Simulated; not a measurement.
**Property card for MgSe**

MgSe:
```
MgSe
1.0
    4.17183     0.00000     0.00000
   -2.08591     3.61291     0.00000
    0.00000     0.00000     6.71466
Mg Se
2 2
Direct
  0.66667   0.33333   0.49777
  0.33333   0.66667   0.99777
  0.66667   0.33333   0.87723
  0.33333   0.66667   0.37723
```

Space group P6_3mc (No. 186), wurtzite; conventional cell a = 4.172 Å, b = 4.172 Å, c = 6.715 Å, α = 90.00°, β = 90.00°, γ = 120.00°.

Method: LDA in a plane-wave PAW code. Geometry: relaxed at this level of theory. Other levels are named where they apply.

**Cell and energy**

```yaml
volume_per_atom: 25.30 Å³
density: 3.39 g/cm³
Formation energy from the elements (no fitted shifts): -1.24 eV/atom
```

**Electronic structure**

```yaml
band_gap: 2.55 eV (direct)
valence_band_maximum: at Γ
conduction_band_minimum: at Γ
electron_effective_mass: 0.18, 0.19, 0.19 mₑ (principal values)
hole_effective_mass: 0.17, 3.1, 3.1 mₑ (principal values)
```

**Mechanics**

```yaml
Bulk modulus (Birch–Murnaghan fit): 50.7 GPa
Pressure derivative B′: 4.0
Elastic constants (relaxed ions, GPa): C11 = 73.0, C12 = 43.6, C13 = 37.8, C33 = 72.6, C44 = 14.1
mechanical_stability: stable (all eigenvalues of C positive)
hill_bulk_and_shear_moduli: 50.8 and 15.1 GPa
Young's modulus: 41.3 GPa
Poisson's ratio: 0.36
debye_temperature_from_the_elastic_constants: 241 K
Piezoelectric stress constants (proper, relaxed ions, C/m²): e15 = e24 = -0.16, e31 = e32 = -0.22, e33 = 0.51
```

**Dielectric response**

```yaml
Electronic dielectric constant ε∞ (DFPT): 4.75 (xx = yy), 4.89 (zz)
Static dielectric constant ε0 (ions relaxed, cell fixed): 7.04 (xx = yy), 7.63 (zz)
Born charges (a third of the trace): Mg +1.89, Se -1.89 e
Largest static χ(2) component: 4.5 pm/V
```

**Phonons**

```yaml
Highest zone-centre frequency (without LO–TO term): 297 cm⁻¹
zone_centre_stability: no imaginary mode at Γ
dynamical_stability_on_the_path: stable (no imaginary branch)
zero_point_energy: 35.4 meV/atom
Vibrational entropy at 300 K: 33.1 J/(K·mol of atoms)
```

The workflow started from a Materials Project entry (that database holds measured and hypothetical structures alike); the Crystallography Open Database copy checked does not list it. COD files the formula under space group No. 225. Whether it is the stable phase at ambient conditions was not checked. The cell was relaxed with LDA under the symmetry of its start. Signs of piezoelectric constants follow the polarity of the cell as given. The references are the lowest solids computed at this level, not always the standard phases. Spin–orbit coupling is left out wherever it is not named.

Potentials: the later of the program's two PAW sets.
